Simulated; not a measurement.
VBiO$_{4}$ (I4_1/a), relaxed and computed with several functionals (plane waves, PAW).

| functional | a (Å) | c (Å) | V (Å³/atom) | gap (eV) |
|---|---|---|---|---|
| r²SCAN | 5.122 | 11.622 | 12.70 | 2.42 |
| HSE06 | 5.109 | 11.633 | 12.65 | 3.41 |
| PBEsol | 5.107 | 11.578 | 12.58 | 2.09 |

The HSE06 gap in the table was read from coarse k-points that miss the valence-band maximum, so it is somewhat too high: at the r²SCAN geometry, with the band edges taken where r²SCAN puts them, HSE06 gives 3.29 eV.

Began spin-polarised and lost the moments: VBiO4, I4_1/a (Bi on 4a, V on 4b, O on 16f) with r²SCAN; VBiO4, I4_1/a (Bi on 4a, V on 4b, O on 16f) with HSE06; VBiO4, I4_1/a (Bi on 4a, V on 4b, O on 16f) with PBEsol. All cells were relaxed under the symmetry of their starts (and spin orders); stability against distortions was not tested throughout. Scalar-relativistic: spin–orbit coupling is off unless named, which matters more the heavier the elements.

Potentials: the later of the program's two PAW sets.

The program is a plane-wave DFT code.
